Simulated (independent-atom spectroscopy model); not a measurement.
Simulated characterisation of WCl₄

Density 4.377 g/cm³ (from a DFT-relaxed cell); formula mass 326 g/mol; mass fractions W 56.5 %, Cl 43.5 %.

**Electron-excited X-ray lines.** Simulated for a thin foil from relativistic binary-encounter-Bethe cross sections with tabulated yields, Coster-Kronig feeding and branching; no absorption or detector response. Only a fixed set of main lines is modelled (Kα, Kβ; from Sc Lℓ, Lη, Lα, Lβ1-4,6,15, Lγ1-3; from Gd Mα and Mβ, which are rough), and Siegbahn partners within 80 eV are merged at their weighted mean. Lines under 0.5 % are left out.

Conditions: 120 keV beam, spectrum up to 20 keV.

Peaks as energy (keV) (assignment, relative intensity): 1.773 (W Mα1,2, 43.7), 1.834 (W Mβ, 13.8), 2.622 (Cl Kα1,2, 100.0), 2.816 (Cl Kβ1,3, 8.1), 7.387 (W Lℓ, 1.1), 8.391 (W Lα1,2, 23.3), 9.525 (W Lβ4, 1.5), 9.672 (W Lβ1, 10.3), 9.819 (W Lβ3, 1.9), 9.960 (W Lβ2,15, 4.1), 11.285 (W Lγ1, 1.9), 11.646 (W Lγ2,3, 0.88).

**Electron mean free paths.** Calculated: TPP-2M for λ, Dirac partial waves of free atoms for elastic scattering, and the effective attenuation length L = λ(1 − 0.738 ω), ω being the single-scattering albedo. The TPP-2M gap parameter is set to 0, which shortens the paths if the solid is an insulator. Both formulas are extrapolated above 2 keV.

TPP-2M valence count per formula unit: 34; free-electron plasmon energy 19.5 eV.

```
energy (eV)  inelastic λ (nm)  elastic (nm)  transport (nm)  albedo  attenuation length (nm)
        300             0.884         0.732            2.72   0.245                    0.724
        500              1.25         0.976            4.34   0.223                     1.04
       1220              2.42          1.63            11.4   0.176                     2.11
       2500              4.28          2.54            28.2   0.132                     3.87
       3000              4.97          2.86            36.0   0.121                     4.53
       5000              7.58          4.03            74.2   0.093                     7.06
       8000              11.3          5.64             149   0.070                     10.7
      10000              13.6          6.60             208   0.061                     13.0
```

**Photoelectron survey.** Simulated without chemical shifts from Dirac-Slater cross sections, dipole angular factors and TPP-2M paths; analyser transmission is flat. The TPP-2M gap parameter is set to 0, which shortens the paths if the solid is an insulator. Listed are full shells bound by more than 14 eV, with kinetic energy above 150 eV and area above 1 % of the strongest (a doublet is listed only if both partners pass the cuts on binding and kinetic energy, and then whole if its stronger partner passes 1 %); Auger lines and the 2s levels of N, O and F are left out, and shallow levels are bands in real solids.

Conditions: photon energy 1486.7 eV, 54.7° between source and analyser.

Peaks as binding energy (eV) (assignment, relative intensity): 18.0 (Cl 3s, 8.6), 31.4 (W 4f7/2, 63.5), 33.6 (W 4f5/2, 50.0), 36.8 (W 5p3/2, 9.5), 45.3 (W 5p1/2, 4.3), 75.6 (W 5s, 4.4), 200.0 (Cl 2p3/2, 63.8), 202.0 (Cl 2p1/2, 32.7), 243.5 (W 4d5/2, 100.0), 255.9 (W 4d3/2, 68.6), 270.0 (Cl 2s, 69.6), 423.6 (W 4p3/2, 47.9), 490.4 (W 4p1/2, 18.5), 594.1 (W 4s, 14.9).

**X-ray optical constants.** Computed refractive index n = 1 − δ + iβ (Henke tables, independent atoms, no near-edge structure). The attenuation length counts photoabsorption alone, and no critical angle is given where β exceeds 0.3 δ.

```csv
hν (eV),δ,β,attenuation length (μm),critical angle (°)
99.3,1.953e-02,7.310e-03,0.136,–
392.4,2.997e-03,2.201e-03,0.114,–
676.8,1.300e-03,4.965e-04,0.294,–
1980,1.498e-04,5.605e-05,0.889,–
4510.8,3.816e-05,6.007e-06,3.64,0.501
5414.7,2.664e-05,3.119e-06,5.84,0.418
7920,1.233e-05,7.821e-07,15.9,0.284
8047.8,1.192e-05,7.375e-07,16.6,0.280
```

The total electron density is 1.15 per Å³.
